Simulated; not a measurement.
An unnamed-code run. Input:

Unnamed-code input:
```yaml
crystal:
  lattice:
    - [6.7073664658, 0.0, 0.0]
    - [-3.3536832329, 5.8087497519, 0.0]
    - [0.0, 0.0, 3.4704639778]
  atoms:
    - { symbol: Ge, position: [0.6666666667, 0.3333333333, 0.0] }
    - { symbol: Ge, position: [0.3333333333, 0.6666666667, 0.0] }
    - { symbol: Ge, position: [0.0, 0.0, 0.5] }
    - { symbol: Pd, position: [0.6080998767, 0.0, 0.5] }
    - { symbol: Pd, position: [0.3919001233, 0.3919001233, 0.5] }
    - { symbol: Pd, position: [0.0, 0.6080998767, 0.5] }
    - { symbol: Pd, position: [0.0, 0.2686010433, 0.0] }
    - { symbol: Pd, position: [0.2686010433, 0.0, 0.0] }
    - { symbol: Pd, position: [0.7313989567, 0.7313989567, 0.0] }
kpoints:
  mp_grid: { grid: [7, 7, 12] }
hamiltonian:
  xc: r2scan
  pseudopotentials: { kind: paw }
scf:
  occupations: { method: gaussian, width: 0.05 }
relax:
  f_tol: 0.01
  max_steps: 60
  cell: { stress_tol: 0.015 }
output: { eigenvalues: true }
```

Output (shortened):

```
Relaxation: its limit of steps is 60 (relax.max_steps)
Pseudopotentials: kind: paw
Pseudopotential: Ge, paw, valence charge 14
Pseudopotential: Pd, paw, valence charge 18
Functional definition: r2SCAN
Crystal: 9 atoms, lattice volume = 135.214 Å³
Basis set: ecut = 500 eV, 3457 PW (Γ), exchange–correlation on 200×200×108 points (64 copies of the dense FFT grid, shifted against one another)
Bands: 90, of which v1, the nominal top of the filled ones, is band 75 counted from 1 (74 counted from 0)
Symmetry: 12 space group operations
Space group: P-62m (ITA 189), of the structure as read, at distance tolerance 5.1e-5 Å
k-points: 56 of 588 (time reversal used)
PAW frozen core: Ge, regenerated for the run's functional
PAW frozen core: Pd, regenerated for the run's functional
Initial wavefunctions: pseudopotential atomic-orbital guess
Eigensolver: davidson
Functional: x = r2scan, c = r2scan; τ floored in thin density (d = 2e-4 eV/Å³)
all-band conjugate gradients solve this SCF's bands
SCF 1 converged in 9 iterations: F = -54827.919645 eV  dr2 = 3.58e-8
relax step   1: F+E_penalty+E_count = -54827.91964543 eV  Δ(F+E_penalty+E_count) = +0.000e0 eV  max|allowed force component| = 5.308e-3 eV/Å  Δτ_max = 0.0000 Å  P = +0.035 GPa  Ω = 135.214 Å³  (9 SCF iters, dr2 threshold 1.00e-7 eV, accepted)
density extrapolation: transplant  |δρ|_rms = 5.840e-2 e/Å³  SAD shift = 3.285e-3 e/Å³
Crystal: 9 atoms, lattice volume = 135.264 Å³
Initial density: handed on by an earlier stage of this run
Initial wavefunctions: those handed on with the density
SCF 2 converged in 6 iterations: F = -54827.919602 eV  dr2 = 7.29e-9
relax step   2: F+E_penalty+E_count = -54827.91960245 eV  Δ(F+E_penalty+E_count) = +4.299e-5 eV  max|allowed force component| = 1.833e-3 eV/Å  Δτ_max = 0.0011 Å  P = -0.024 GPa  Ω = 135.264 Å³  energy of the carried Pulay correction = -6.423e-5 eV  (6 SCF …
density extrapolation: transplant  |δρ|_rms = 5.839e-2 e/Å³  SAD shift = 1.818e-3 e/Å³
Crystal: 9 atoms, lattice volume = 135.261 Å³
SCF 3 converged in 7 iterations: F = -54827.919618 eV  dr2 = 1.41e-9
relax step   3: F+E_penalty+E_count = -54827.91961757 eV  Δ(F+E_penalty+E_count) = -1.512e-5 eV  max|allowed force component| = 1.110e-3 eV/Å  Δτ_max = 0.0005 Å  P = -0.015 GPa  Ω = 135.261 Å³  energy of the carried Pulay correction = -5.745e-5 eV  (7 SCF …
density extrapolation: transplant  |δρ|_rms = 5.840e-2 e/Å³  SAD shift = 1.834e-3 e/Å³
Crystal: 9 atoms, lattice volume = 135.257 Å³
SCF 4 converged in 7 iterations: F = -54827.919632 eV  dr2 = 8.62e-10
relax step   4: F+E_penalty+E_count = -54827.91963218 eV  Δ(F+E_penalty+E_count) = -1.461e-5 eV  max|allowed force component| = 1.011e-3 eV/Å  Δτ_max = 0.0005 Å  P = -0.001 GPa  Ω = 135.257 Å³  energy of the carried Pulay correction = -4.734e-5 eV  (7 SCF …
Crystal: 9 atoms, lattice volume = 135.257 Å³
Initial wavefunctions: pseudopotential atomic-orbital guess (no wavefunctions were taken with the density)
SCF 5 converged in 5 iterations: F = -54827.919670 eV  dr2 = 6.65e-12
relax step   5: F+E_penalty+E_count = -54827.91966999 eV  Δ(F+E_penalty+E_count) = -3.782e-5 eV  max|allowed force component| = 1.017e-3 eV/Å  Δτ_max = 0.0000 Å  P = -0.001 GPa  Ω = 135.257 Å³  stress off target by 5.69e-3 GPa  SCF on the basis re-selected at …
SCF converged after 5 iterations
Stability not checked: this state was not tested for a lower state beside it, because too few of the mixer's solves of this state at the end of the SCF gave a …
Free energy (F): -54827.919670 eV
Harris-Foulkes:  -54827.919670 eV  (|F-HF|=0.00e0)
Internal energy: -54827.915861 eV  (E = F + TS)
E sigma→0 (E₀):  -54827.917765 eV
Entropy (-TS):   -0.003809 eV (-0.423 meV/atom)
Fermi energy:    17.986858 eV
--- Per-component energies (eV) ---
  E_band       = -1264.896117
  E_kinetic    = 3432.581725
  E_local      = -16973.065866  (includes V_loc(G=0)·N_el)
  E_nonlocal   = 2568.397557
  E_hartree    = 7133.742188
  E_xc         = -1172.768124
  E_vxc        = -1606.333480  (∫ρ·V_xc dr)
  E_paw        = -28739.351790  (= ΣΔE_a)
  E_vpaw       = -3069.544266  (= ΣTr[D̂ρ^β])
  E_aug_tail   = 0.000706  (compensation charges beyond the density's cutoff)
  E_vtau       = 115.583386  (kinetic-family band-sum trace: ∫τ·v_τ [+ j·A + Jᵃ·Aᵃ] dr)
  E_ewald      = -21071.482439
  E_core_change = -5.969817  (= ΣΔE_core)
  E_smearing   = -0.003809  (= −TS)
  E_closure    =  0.000000  (closes the sum)
  Σ components = -54827.919670   (vs F -54827.919670, Δ=0.00e0)
--- Forces (eV/Å), atoms counted from 1 ---
  atom   1  Ge     0.00000000     0.00000000     0.00000000
  atom   2  Ge     0.00000000     0.00000000     0.00000000
  atom   3  Ge     0.00000000     0.00000000     0.00000000
  atom   4  Pd     0.00032919     0.00000000     0.00000000
  atom   5  Pd    -0.00016459    -0.00028508     0.00000000
  atom   6  Pd    -0.00016459     0.00028508     0.00000000
  atom   7  Pd    -0.00050857     0.00088087     0.00000000
  atom   8  Pd     0.00101714     0.00000000     0.00000000
  atom   9  Pd    -0.00050857    -0.00088087     0.00000000
  max |Σ_I F_I| component: 1.33e-16 eV/Å
--- Stress (GPa, compression-positive) ---
       -0.003858       0.000000       0.000000
        0.000000      -0.003858       0.000000
        0.000000       0.000000       0.005685
  P = ⅓ Tr σ = -0.0007 GPa (-0.007 kbar)
  The stress holds the Pulay correction. Without it, at fixed plane waves, as pw.x and ABINIT print it: P = -0.2172 GPa
  The stress includes an estimate of the error left by incomplete SCF convergence (largest component -0.0001 GPa).
--- Band table (eV; the first three rows and the last of 56) ---
  k-point 0: bands = ["-69.2828", "-69.2797", "-69.2797", "-68.8304", "-68.8303", "-68.8303", "-34.3171", "-34.2752", "-34.2752", "-34.2177", "-34.2177", "-34.2083", "-34.1202", "-34.1053", "-34.1053", "-33.7602", "-33.7602", "-33.7505", "-33.7487", …
  k-point 1: bands = ["-69.2828", "-69.2796", "-69.2796", "-68.8304", "-68.8303", "-68.8303", "-34.3166", "-34.2754", "-34.2754", "-34.2176", "-34.2176", "-34.2077", "-34.1206", "-34.1074", "-34.1074", "-33.7605", "-33.7605", "-33.7524", "-33.7479", …
  k-point 2: bands = ["-69.2826", "-69.2795", "-69.2795", "-68.8304", "-68.8302", "-68.8302", "-34.3150", "-34.2760", "-34.2760", "-34.2172", "-34.2172", "-34.2060", "-34.1217", "-34.1129", "-34.1129", "-33.7613", "-33.7613", "-33.7572", "-33.7457", …
  k-point 55: bands = ["-69.2817", "-69.2791", "-69.2791", "-68.8301", "-68.8300", "-68.8297", "-34.3112", "-34.2764", "-34.2751", "-34.2182", "-34.2173", "-34.1982", "-34.1412", "-34.1289", "-34.1262", "-33.7712", "-33.7660", "-33.7654", "-33.7495", …
  band table: 90 of 90 bands, residual norms ≤ 1.0e-3 eV
--- Relaxed structure (4 steps of the walk, 4 accepted, 1 SCFs on fresh bases) ---
  F+E_penalty+E_count = -54827.91966999 eV   max|allowed force component| = 1.017e-3 eV/Å   (the final SCF, on the basis selected at the relaxed cell)
to start a new deck from the relaxed geometry:
  cell:  # Å, volume = 135.2567 Å³
    - [6.70391971566578, 0.0, 0.0]
    - [-3.35195985783289, 5.805764778697917, 0.0]
    - [0.0, 0.0, 3.475125438110873]
  atoms:
    - { symbol: Ge, position: [0.6666666666666669, 0.3333333333333333, 0.0] }
    - { symbol: Ge, position: [0.3333333333333333, 0.6666666666666667, 0.0] }
    - { symbol: Ge, position: [0.0, 0.0, 0.5] }
    - { symbol: Pd, position: [0.6078543371040527, 0.0, 0.5] }
    - { symbol: Pd, position: [0.39214566289594743, 0.39214566289594743, 0.5] }
    - { symbol: Pd, position: [-5.551344442940529e-17, 0.6078543371040526, 0.5] }
    - { symbol: Pd, position: [-2.7755575615628914e-17, 0.2684030578259523, 0.0] }
    - { symbol: Pd, position: [0.26840305782595236, 0.0, 0.0] }
    - { symbol: Pd, position: [0.7315969421740477, 0.7315969421740477, 0.0] }
```

Cost: about 11 core-minutes (a rough figure) on shared cores.

The workflow started from a Materials Project entry (that database holds measured and hypothetical structures alike); the Crystallography Open Database copy checked does not list it. Whether it is the stable phase at ambient conditions was not checked. Symmetry was held in the r²SCAN relaxation; whether a distortion lowers the energy is not shown. The run is not spin-polarised. Spin–orbit coupling is left out wherever it is not named.

Potentials: the later of the program's two PAW sets.

The unnamed code is a plane-wave DFT program.
